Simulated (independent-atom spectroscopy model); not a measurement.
X-ray reflectivity of IrO₂ / Si

Model calculation of the specular X-ray reflectivity by Parratt recursion with Névot-Croce roughness and Henke factors; no beam divergence or background; θ is the grazing angle of incidence, not 2θ. Photon energy 10000 eV; layers from the top.

| layer | density (g/cm³) | thickness (nm) | roughness of its top (nm) |
| --- | --- | --- | --- |
| IrO₂ | 10.13 | 14.6 | 0.97 |
| Si | 2.33 | substrate | 0.83 |

(θ (°), log₁₀ R): (0.100, -0.02), (0.150, -0.03), (0.200, -0.04), (0.250, -0.07), (0.300, -0.14), (0.350, -0.45), (0.400, -1.89), (0.450, -1.44), (0.500, -1.53), (0.550, -2.28), (0.600, -3.20), (0.650, -2.43), (0.700, -2.49), (0.750, -3.06), (0.800, -4.95), (0.850, -3.49), (0.900, -3.33), (0.950, -3.64), (1.000, -4.60), (1.050, -4.95), (1.100, -4.28), (1.150, -4.33), (1.200, -4.81), (1.250, -6.29), (1.300, -5.52), (1.350, -5.22), (1.400, -5.41), (1.450, -6.02), (1.500, -7.04), (1.550, -6.36), (1.600, -6.26), (1.650, -6.55), (1.700, -7.23), (1.750, -7.67), (1.800, -7.35), (1.850, -7.40), (1.900, -7.76), (1.950, -8.37), (2.000, -8.57), (2.050, -8.47), (2.100, -8.63)

The reflectivity stays below one half from 0.35° on. Away from its ends the grid shows 8 minima deeper than 0.02 in log₁₀ R, and log₁₀ R is -8.6 at 2.1°.
